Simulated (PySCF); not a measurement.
## Data sheet of F4MoO (SMILES [O]=[Mo]([F])([F])([F])[F])

```csv
quantity,value,level,conditions
dipole moment,1.14 D,"CAM-B3LYP/def2-TZVP, PySCF",[1]
dipole moment,1.46 D,"HF/def2-TZVP, PySCF",[2]
dipole moment,0.86 D,"PBE/def2-TZVP, PySCF",[1]
highest occupied level,-12.67 eV,"CAM-B3LYP/def2-TZVP, PySCF",[1]
highest occupied level,-15.96 eV,"HF/def2-TZVP, PySCF",[2]
highest occupied level,-9.15 eV,"PBE/def2-TZVP, PySCF",[1]
mean static polarisability,41.5 bohr³,"CAM-B3LYP/def2-TZVP, PySCF",[1]
mean static polarisability,36.4 bohr³,"HF/def2-TZVP, PySCF",[2]
mean static polarisability,43.9 bohr³,"PBE/def2-TZVP, PySCF",[1]
orbital gap,9.40 eV,"CAM-B3LYP/def2-TZVP, PySCF",[1]
orbital gap,14.87 eV,"HF/def2-TZVP, PySCF",[2]
orbital gap,4.30 eV,"PBE/def2-TZVP, PySCF",[1]
```

[1] gas phase, geometry r2SCAN-D4/def2-SVP. [2] gas phase, geometry B3LYP-D3(BJ)/def2-SVP.

All rows are for a trigonal-bipyramidal structure (C3v) with oxygen in an axial position, not for the square pyramid (C4v, oxygen at the apex) that the free molecule adopts.

Each value carries the errors of the level beside it; levels differ from row to row.
